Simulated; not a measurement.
Question: Name crystals whose computed values (DFT-r²SCAN with PAW potentials) fall in these windows: Θ_D (K) 120 to 160; gap (eV) 0.45 to 0.62.

Answer: 

```
crystal                Θ_D (K)  gap (eV)
---------------------  -------  --------
Te, P3_221 (Te on 3a)      136      0.55
```
Others may fit too.

Not the usual ambient phase: Te, P3_221 (Te on 3a). Weakly bound layers, chains or molecules computed without a dispersion correction, so cells and soft constants are ill determined: Te, P3_221 (Te on 3a). The cell was relaxed under the symmetry of its start. Scalar-relativistic: spin–orbit coupling is off unless named, which matters more the heavier the elements.

Potentials: the later of the program's two PAW sets.
